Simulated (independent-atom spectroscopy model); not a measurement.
## Angle-resolved photoemission from 0.77 nm Sn on SiO₂

Simulated: angle-resolved photoelectron peak ratio of a uniform film on a substrate, with effective attenuation lengths from TPP-2M inelastic mean free paths (nominal band gaps) corrected for elastic scattering by the single-scattering albedo, Dirac-Hartree-Slater cross sections, magic-angle geometry in the dipole approximation. Angles are from the surface normal. Film Sn (7.18 g/cm³) on SiO₂ (2.2 g/cm³), photon energy 1253.6 eV, peaks Sn 3d5/2 (film) and O 1s (substrate).

Attenuation lengths: 1.43 nm for the film peak in the film, 1.36 nm for the substrate peak in the film and 2.05 nm in the substrate.

The ratio is R = R∞·[1 − exp(−d/(L_f cos θ))]/exp(−d/(L_s cos θ)), with L_f and L_s the first two lengths and R∞ = 2.914 the ratio of the bulk signals, which holds the third.

| emission angle (°) | film/substrate ratio |
| --- | --- |
| 0 | 2.14 |
| 10 | 2.18 |
| 20 | 2.32 |
| 30 | 2.59 |
| 40 | 3.08 |
| 45 | 3.46 |
| 50 | 3.99 |
| 55 | 4.76 |
